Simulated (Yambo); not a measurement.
Yambo run on CdI2 (space group P6_3mc, No. 186). The wavefunctions come from this Quantum ESPRESSO step (PBEsol, PseudoDojo standard norm-conserving files, scalar-relativistic):

```
&CONTROL
  calculation = 'nscf'
  pseudo_dir = './pseudo'
  outdir = './out'
/
&SYSTEM
  ibrav = 0
  nat = 6
  ntyp = 2
  ecutwfc = 102.0
  ecutrho = 408.0
  occupations = 'fixed'
  force_symmorphic = .true.
  nbnd = 328
/
&ELECTRONS
  conv_thr = 6.000000000000001e-09
  diago_full_acc = .true.
  diago_thr_init = 1e-08
/
ATOMIC_SPECIES
Cd 112.4140 Cd.upf
I 126.9045 I.upf
CELL_PARAMETERS angstrom
  4.241309069101   0.000000000000   0.000000000000
 -2.120654534551   3.673081399143   0.000000000000
  0.000000000000   0.000000000000  13.639630076000
ATOMIC_POSITIONS crystal
Cd   0.333333333000   0.666666667000   0.499984723000
Cd   0.666666666333   0.333333333667   0.999984723000
I  -0.000000000000   0.000000000333   0.626799880800
I  -0.000000000000   0.000000000333   0.126799880800
I   0.666666666333   0.333333333667   0.373225396200
I   0.333333333000   0.666666667000   0.873225396200
K_POINTS automatic
3 3 1 0 0 0
```

Yambo input:

```
rim_cut
gw0
dyson
el_el_corr
HF_and_locXC
ppa
em1d
RandQpts= 1000000
RandGvec= 1 Ry
EXXRLvcs= 102 Ry
VXCRLvcs= 408 Ry
Chimod= "HARTREE"
% BndsRnXp
 9 | 326 |
%
NGsBlkXp= 7 Ry
% LongDrXp
 1.0 | 1.0 | 1.0 |
%
PPAPntXp= 27.2114 eV
% GbndRnge
 1 | 326 |
%
GTermKind= "BG"
DysSolver= "n"
ExtendOut
% QPkrange
 1 | 1 | 34 | 35 |
 3 | 3 | 34 | 35 |
%
```

k points by index: 1 = Γ, 3 = K.

The o-*.qp file then holds:

```
#    K-point    Band    Eo [eV]    E [eV]    E-Eo [eV]    Vxc [eV]    Vnlxc [eV]    Sc|Eo [eV]    Sc|E [eV]    dSc/dw|Eo [eV]    Re(Z)    Im(Z)
#
    1    34    0.000000    -0.829400    -0.829400    -12.43939    -15.21265    1.731320    1.943866    -6.972398    0.796029    -0.001469
    1    35    2.313046    2.838367    0.525322    -10.63012    -6.506432    -3.480989    -3.598366    -6.078816    0.817397    -0.001319
    3    34    -0.258611    -1.095997    -0.837386    -12.10684    -14.87693    1.717360    1.932706    -6.996804    0.795461    -0.001558
    3    35    3.015859    3.558151    0.542292    -11.64520    -7.635972    -3.338683    -3.466933    -6.434280    0.808762    -0.001224
```
(The two width columns are left out.) Convergence of these settings isn't established.

Spin-orbit coupling is not included.

Geometry relaxed with PBE+D3(BJ).

This is not the ordinary phase of the substance.
